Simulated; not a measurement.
SiGe: frozen normal mode

Method: DFT PBEsol, scalar-relativistic, plane waves, PAW. The runs took a 420 eV cutoff, a Γ-centred 12×12×6 mesh and Gaussian smearing (0.03 eV). No spin polarisation. Energies are free energies at this smearing, counted from the undisturbed cell; pressure is positive in compression.

Zero of the scan (as given, not relaxed at this level; it stands at -0.2 GPa, and it needn't be the usual structure):

```yaml
crystal:
  lattice:
    - [3.90445, 0.00000, 0.00000]
    - [-1.95223, 3.38135, 0.00000]
    - [0.00000, 0.00000, 6.45078]
  atoms:
    - { symbol: Si, position: [0.66667, 0.33333, 0.87461] }
    - { symbol: Si, position: [0.33333, 0.66667, 0.37461] }
    - { symbol: Ge, position: [0.66667, 0.33333, 0.50039] }
    - { symbol: Ge, position: [0.33333, 0.66667, 0.00039] }
```

A zone-centre mode of this cell is frozen in: each atom moves by x times its row below, so x is the largest displacement.
```
atom ux uy uz
 Si1  -0.951  0.000  0.000
 Si2   0.951  0.000  0.000
 Ge3   1.000  0.000  0.000
 Ge4  -1.000  0.000  0.000
```

```
  x (Å)  ΔE (meV/cell)
-0.3000          180.4
-0.1500           40.2
 0.0000            0.0
 0.0375            2.4
 0.0750            9.6
 0.1125           22.0
 0.1875           64.5
 0.2250           95.6
 0.2625          134.1
```

Predict the force along the mode (eV/Å) at each point.

| x (Å) | force along the mode (eV/Å) |
| --- | --- |
| -0.3000 | 1.34 |
| -0.1500 | 0.56 |
| 0.0000 | 0.00 |
| 0.0375 | -0.13 |
| 0.0750 | -0.26 |
| 0.1125 | -0.40 |
| 0.1875 | -0.74 |
| 0.2250 | -0.93 |
| 0.2625 | -1.13 |

Run times: 9 of the runs behind this (PBEsol single point; inputs of 4 atoms) took 13 to 51 s of wall time each (median 36 s), on 2 threads of Intel Xeon Platinum 8259CL (Skylake/Cascade Lake). Launch command: `dft run input.yaml --threads 2 --pin off --max-ram 5120MiB --backend cpu --events-out ev --progress --plain --runs-dir out`. The hosts were shared, so the times are rough. The program was a development build.
